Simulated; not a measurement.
The relaxed structure here is a generated cell of ScF3: the first start was made by placing the elements on the sites of a structure type, and the end was not matched to a known phase here, so it may be hypothetical.

A relaxed cell of ScF$_{3}$ (Im-3m (No. 229)), relaxed on a k-mesh at least as fine as the one used below. All values below come from PBEsol (plane waves to 420 eV, PAW, scalar-relativistic). Γ-centred k-mesh 7×4×7 on the run's cell (coarser than for final values), Fermi–Dirac smearing 0.05 eV.

```
ScF3
1.0
   -2.20365     2.20365     2.20365
    4.40730    -4.40730     4.40730
    2.20365     2.20365    -2.20365
F Sc
6 2
Direct
  0.00000   0.25000   0.50000
  0.00000   0.75000   0.50000
  0.50000   0.25000   0.00000
  0.50000   0.75000   0.00000
  0.50000   0.00000   0.50000
  0.50000   0.50000   0.50000
  0.00000   0.00000   0.00000
  0.00000   0.50000   0.00000
```

The atoms are displaced by (Å):

```json
[
 {"atom": "F1", "ux": "0.041", "uy": "0.011", "uz": "0.079"},
 {"atom": "F2", "ux": "-0.054", "uy": "-0.079", "uz": "-0.060"},
 {"atom": "F3", "ux": "0.002", "uy": "0.091", "uz": "0.081"},
 {"atom": "F4", "ux": "-0.009", "uy": "0.150", "uz": "0.011"},
 {"atom": "F5", "ux": "0.051", "uy": "-0.207", "uz": "0.156"},
 {"atom": "F6", "ux": "0.031", "uy": "0.024", "uz": "-0.006"},
 {"atom": "Sc7", "ux": "0.032", "uy": "0.007", "uz": "0.105"},
 {"atom": "Sc8", "ux": "-0.068", "uy": "0.015", "uz": "-0.050"}
]
```

Task: What forces (eV/Å) and pressure result?

Result: 
```json
[
 {"atom": "F1", "Fx": "-0.19", "Fy": "1.30", "Fz": "-0.44"},
 {"atom": "F2", "Fx": "-0.11", "Fy": "3.10", "Fz": "1.30"},
 {"atom": "F3", "Fx": "0.02", "Fy": "-0.56", "Fz": "-0.33"},
 {"atom": "F4", "Fx": "1.06", "Fy": "-2.72", "Fz": "0.46"},
 {"atom": "F5", "Fx": "-0.37", "Fy": "-1.46", "Fz": "-1.09"},
 {"atom": "F6", "Fx": "-0.64", "Fy": "-0.13", "Fz": "-0.01"},
 {"atom": "Sc7", "Fx": "-0.74", "Fy": "0.57", "Fz": "-0.94"},
 {"atom": "Sc8", "Fx": "0.98", "Fy": "-0.10", "Fz": "1.05"}
]
```

Pressure +3.2 GPa.

Task: Estimate the energy cost of the displacement in the harmonic approximation and compare with the calculation.

Result: For a harmonic well ΔE = −½ Σ F·u = 0.491 eV a cell, or 61 meV/atom. The calculated energy relative to the undisplaced cell is +0.056 eV/atom, so the harmonic estimate holds well.

The undisplaced cell is probably no minimum: from this displacement the run went on to Cmcm (No. 63), 0.824 eV/atom below it.

No spin polarisation in the result.
